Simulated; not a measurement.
Consider the following.

AlN (rock salt, Fm-3m), a = b = c = 4.011 Å, α = β = γ = 90.00°; the cell used has 2 atoms.

This is the LDA-relaxed structure.

All from plane-wave PAW LDA, unless another level is named. Predict the electronic dielectric constant ε∞ (DFPT).

5.04.

And the Born charges (a third of the trace)?

Al +2.95, N -2.95 e.

Give the static dielectric constant ε0 (ions relaxed, cell fixed).

17.7.

This is a known high-pressure phase of the composition, computed here at zero pressure and temperature. The cell was relaxed with LDA under the symmetry of its start, a trigonal HgO-type arrangement that turned into rock salt; phonons on a q-mesh show no instability. The volume moved by -39 % from the start of the relaxation.

Potentials: the later of the program's two PAW sets.
